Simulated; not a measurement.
An input:

Input:
```yaml
crystal:
  lattice:
    - [-2.8737115445, 2.8737115445, 2.8737115445]
    - [2.8737115445, -2.8737115445, 2.8737115445]
    - [2.8737115445, 2.8737115445, -2.8737115445]
  atoms:
    - { symbol: Rb, position: [0.0, 0.0, 0.0] }
kpoints:
  mp_grid: { grid: [10, 10, 10] }
  band_path:
    path:
      - [[0.0, 0.0, 0.0], [0.5, -0.5, 0.5], [0.0, 0.0, 0.5], [0.0, 0.0, 0.0], [0.25, 0.25, 0.25], [0.5, -0.5, 0.5]]  # Γ-H-N-Γ-P-H
      - [[0.25, 0.25, 0.25], [0.0, 0.0, 0.5]]  # P-N
    npoints: 18
hamiltonian:
  xc: r2scan
  pseudopotentials: { kind: paw }
scf:
  n_extra_bands: 8
  convergence: { dr2_threshold: 0.0000000001 }
  occupations: { method: gaussian, width: 0.1 }
checkpoint: { write: metal.run }
output:
  forces: true
  stress: true
  eigenvalues: true
  cutoff_correction: 700 eV
  dos:
    e_range: [-15.0, 12.0]
    de: 0.05
    nscf_kmesh: { grid: [15, 15, 15] }
    projected: { site_lists: { cell: [Rb] } }
```

Task: How many symmetry operations and irreducible k-points will the run report?

Result: 48 operations, 47 of 1000 k-points.

Task: With a cutoff of 500 eV, how many plane waves at Γ?

Result: 2347.

It took roughly 30 core-seconds on shared server cores.

Space group Im-3m (bcc (W type)). Symmetry was held in the r²SCAN relaxation.

Potentials: the later of the program's two PAW sets.

The program is a plane-wave DFT code.
